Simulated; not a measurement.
Input:

AlP:
```cif
data_Al3P3
_chemical_formula_sum 'Al3 P3'
_space_group_name_H-M_alt 'P6222'
_space_group_IT_number 180
_space_group_name_Hall 'P 62 2 (0 0 4)'
_cell_length_a 3.82754
_cell_length_b 3.82754
_cell_length_c 8.63740
_cell_angle_alpha 90.000
_cell_angle_beta 90.000
_cell_angle_gamma 120.000
loop_
_atom_site_label
_atom_site_type_symbol
_atom_site_symmetry_multiplicity
_atom_site_Wyckoff_symbol
_atom_site_fract_x
_atom_site_fract_y
_atom_site_fract_z
_atom_site_occupancy
Al1 Al 3 d 0.50000 0.00000 0.50000 1
P1 P 3 c 0.50000 0.00000 0.00000 1
```

This is the HSE06-relaxed structure.

Problem. All from DFT-HSE06 with PAW potentials, unless another level is named. Estimate the Bader charges.

Solution. Al +2.13, P -2.13 e.

Space group P6_222. A made-up cell: these elements were put on the sites of a structure type; neither database checked (COD, Materials Project) lists it. It is not the phase usual at ambient conditions (space group No. 216). The cell was relaxed with HSE06 under the symmetry of its start; whether a distortion lowers the energy is not shown.

Potentials: the later of the program's two PAW sets.
